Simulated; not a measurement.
A starting guess for Al:

```yaml
crystal:
  lattice:
    - [0.00000, 2.97613, 2.97613]
    - [2.97613, 0.00000, 2.97613]
    - [2.97613, 2.97613, 0.00000]
  atoms:
    - { symbol: Al, position: [0.00000, 0.00000, 0.00000] }
    - { symbol: Al, position: [0.25000, 0.25000, 0.25000] }
```

What pressure does PBE (plane waves, PAW) find here?

1.8 GPa.

Cell and atoms are relaxed under the start's symmetry. What changes?

The volume grows by 4.5 % and the energy changes by -7 meV/atom; space group Fd-3m. Structure at the end of this first relaxation, on a coarse k-mesh:
```yaml
crystal:
  lattice:
    - [0.00000, 3.02017, 3.02017]
    - [3.02017, 0.00000, 3.02017]
    - [3.02017, 3.02017, 0.00000]
  atoms:
    - { symbol: Al, position: [0.00000, 0.00000, 0.00000] }
    - { symbol: Al, position: [0.25000, 0.25000, 0.25000] }
```

The start of the workflow was typed in or built on a structure type; neither database checked (COD, Materials Project) lists it. It is not the phase usual at ambient conditions (space group No. 225). Symmetry was held in the PBE relaxation; its stability against distortions is not shown here.

Potentials: the later of the program's two PAW sets.
